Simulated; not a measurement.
BaF₂ (space group Pnma)

```xyz
12
Lattice="6.5182 0.0000 0.0000 0.0000 3.9317 0.0000 0.0000 0.0000 7.7607" Properties=species:S:1:pos:R:3 pbc="T T T"
Ba     1.6288     2.9487     0.9154
Ba     4.8894     0.9829     6.8452
Ba     1.6303     0.9829     4.7957
Ba     4.8878     2.9487     2.9649
F      0.2154     0.9829     2.5572
F      6.3028     2.9487     5.2035
F      3.0437     2.9487     6.4375
F      3.4744     0.9829     1.3232
F      4.1816     0.9829     4.4083
F      2.3366     2.9487     3.3524
F      5.5957     2.9487     0.5279
F      0.9225     0.9829     7.2327
```

A phonon eigenvector at Γ is frozen into this cell: atom i moves by Q times the vector below, so Q is the largest atomic displacement, in Å. The cell is held.

```json
[
 {"atom": "Ba1", "x": "-0.138", "y": "0.000", "z": "0.135"},
 {"atom": "Ba2", "x": "-0.138", "y": "0.000", "z": "0.135"},
 {"atom": "Ba3", "x": "0.138", "y": "0.000", "z": "0.135"},
 {"atom": "Ba4", "x": "0.138", "y": "0.000", "z": "0.135"},
 {"atom": "F5", "x": "-0.740", "y": "0.000", "z": "-0.673"},
 {"atom": "F6", "x": "-0.740", "y": "0.000", "z": "-0.673"},
 {"atom": "F7", "x": "0.740", "y": "0.000", "z": "-0.673"},
 {"atom": "F8", "x": "0.740", "y": "0.000", "z": "-0.673"},
 {"atom": "F9", "x": "-0.917", "y": "0.000", "z": "-0.302"},
 {"atom": "F10", "x": "-0.917", "y": "0.000", "z": "-0.302"},
 {"atom": "F11", "x": "0.917", "y": "0.000", "z": "-0.302"},
 {"atom": "F12", "x": "0.917", "y": "0.000", "z": "-0.302"}
]
```

Computed with LDA (plane waves to 420 eV, PAW, scalar-relativistic). k mesh 4×7×4 (Γ-centred), Fermi-Dirac smearing 0.05 eV. Energies are smeared free energies. BaF2 was relaxed with its symmetry unable to fall. This structure of BaF2 comes from the Materials Project and wasn't matched to a measured cell, so whether it has been observed is unchecked; the measured ambient cells at hand have space group No. 225. The zero of ΔE is the undisplaced structure.

```csv
Q (Å),ΔE (meV/cell)
-0.280,1034
-0.187,438
-0.093,106
0.000,0
0.093,106
0.187,438
0.280,1034
```

Task: Which DFPT wavenumber at Γ belongs to this mode?
A. 353 cm⁻¹
B. 198 cm⁻¹
C. 44 cm⁻¹
D. 144 cm⁻¹

Result: B, 198 cm⁻¹. The curvature of the scan gives 198 cm⁻¹

(For displaced atoms, the force is minus the slope of the energy, and its curvature is a force constant, which sets phonon frequencies.)
